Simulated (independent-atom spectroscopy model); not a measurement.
## Electron backscattering and penetration of Ga₃Ni₅Sn₂

Material: Ga₃Ni₅Sn₂, density 8.363 g/cm³ (from a DFT-relaxed cell). Monte Carlo simulation with 6000 electron tracks, free-atom Dirac elastic cross sections and the Joy-Luo stopping power; no straggling, secondaries or channelling.

Input settings:

```yaml
task: "sem"
elements: ["Ga", "Ni", "Sn"]
counts: [3, 5, 2]
density: 8.363   # g/cm^3
beam_energy: [7, 15, 50]   # keV
tilt: 45   # deg
```

Beam tilt 45° from the normal.

```
beam (keV)  backscatter coefficient  mean exit energy / beam energy  depth holding 99 % of tracks (nm)  median deposition depth (nm)  radius holding 90 % of exits (nm)
         7                     0.43                            0.74                                190                            52                                110
        15                     0.44                            0.75                                640                           180                                390
        50                     0.44                            0.76                               4800                          1400                               2900
```

Run: 2.1 s of CPU time on 1 thread of Intel(R) Xeon(R) Processor @ 2.60GHz (shared host), peak memory 0.87 GiB.
